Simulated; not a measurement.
MgTl (CsCl type)

```
MgTl
1.0
    3.69260     0.00000     0.00000
    0.00000     3.69260     0.00000
    0.00000     0.00000     3.69260
Mg Tl
1 1
Direct
  0.00000   0.00000   0.00000
  0.50000   0.50000   0.50000
```

The slice is a {100} plane (indices of the conventional cell) through the point (0.500, 0.500, 0.500) (fractional), spanned by u = [100] and v = [010] in vectors of this cell: u (3.69 Å) and v (3.69 Å, at 90° to u). It covers one period; positions are fractions (u, v).

Level of theory: PBE (plane waves to 420 eV, PAW, scalar-relativistic). k mesh 13×13×13. Inside the PAW spheres the values are not all-electron values, and peaks at nuclei hang on which shells count as valence. MgTl was relaxed with its symmetry unable to fall. Spin-orbit coupling is left out, though Tl is heavy.

Three fields on this plane, each scaled to ten steps between its own extremes (0 low, 9 high; the total valence density on a logarithmic scale, the potential cut 8 eV below its top; x marks points blanked near nuclei; v = 0 in the bottom row):

Map A
```
|xxxxxxxx8754200024578xxxxxxx|
|xxxxxxxx8654200024568xxxxxxx|
|xxxxxxx986542101245689xxxxxx|
|xxxxxxx976642111246679xxxxxx|
|xxxxxx98765422122456789xxxxx|
|xxxxx9877654322234567789xxxx|
|xxx99877765443334456777899xx|
|9888777776554444455677777888|
|7766666665555555555566666667|
|5555655555555555555555556555|
|4444444455566666665554444444|
|2222223445566666665544322222|
|0001122345566777665543221100|
|0000112345566777665543211000|
|0001122345566777665543221100|
|2222223445566666665544322222|
|4444444455566666665554444444|
|5555655555555555555555556555|
|7766666665555555555566666667|
|9888777776554444455677777888|
|xxx99877765443334456777899xx|
|xxxxx9877654322234567789xxxx|
|xxxxxx98765422122456789xxxxx|
|xxxxxxx976642111246679xxxxxx|
|xxxxxxx986542101245689xxxxxx|
|xxxxxxxx8654200024568xxxxxxx|
|xxxxxxxx8754200024578xxxxxxx|
|xxxxxxxx9754200024579xxxxxxx|
```

Map B
```
|xxxxxxxx8653211123568xxxxxxx|
|xxxxxxxx8643211123468xxxxxxx|
|xxxxxxx976432111234679xxxxxx|
|xxxxxxx975321111123579xxxxxx|
|xxxxxx97643211011234679xxxxx|
|xxxxx9865322100012235689xxxx|
|xxx99765432110001123456799xx|
|9887765432110000011234567788|
|6666543321100000001123345666|
|5544332211000000000112233445|
|3333222110000000000011222333|
|2222111100000000000001111222|
|1111110000000000000000011111|
|1111100000000000000000001111|
|1111110000000000000000011111|
|2222111100000000000001111222|
|3333222110000000000011222333|
|5544332211000000000112233445|
|6666543321100000001123345666|
|9887765432110000011234567788|
|xxx99765432110001123456799xx|
|xxxxx9865322100012235689xxxx|
|xxxxxx97643211011234679xxxxx|
|xxxxxxx975321111123579xxxxxx|
|xxxxxxx976432111234679xxxxxx|
|xxxxxxxx8643211123468xxxxxxx|
|xxxxxxxx8653211123568xxxxxxx|
|xxxxxxxx9653211123569xxxxxxx|
```

Map C
```
|xxxxxxxx0257899987520xxxxxxx|
|xxxxxxxx0257899987520xxxxxxx|
|xxxxxxx003689999986300xxxxxx|
|xxxxxxx014789999987410xxxxxx|
|xxxxxx00357899999875300xxxxx|
|xxxxx0025789999999875200xxxx|
|xxx00024678999999987642000xx|
|0000135678999999999876531000|
|1223457789999999999987754322|
|5556778899999999999998877655|
|7778889999999999999999988877|
|8889999999999999999999999988|
|9999999999999999999999999999|
|9999999999999999999999999999|
|9999999999999999999999999999|
|8889999999999999999999999988|
|7778889999999999999999988877|
|5556778899999999999998877655|
|1223457789999999999987754322|
|0000135678999999999876531000|
|xxx00024678999999987642000xx|
|xxxxx0025789999999875200xxxx|
|xxxxxx00357899999875300xxxxx|
|xxxxxxx014789999987410xxxxxx|
|xxxxxxx003689999986300xxxxxx|
|xxxxxxxx0257899987520xxxxxxx|
|xxxxxxxx0257899987520xxxxxxx|
|xxxxxxxx0157899987510xxxxxxx|
```

Assign the maps to these fields: electron localisation function (ELF); valence electron density; electrostatic potential energy of an electron, from the cell's mean.

A is the electron localisation function (ELF); B is the valence electron density; C is the electrostatic potential energy of an electron, from the cell's mean.
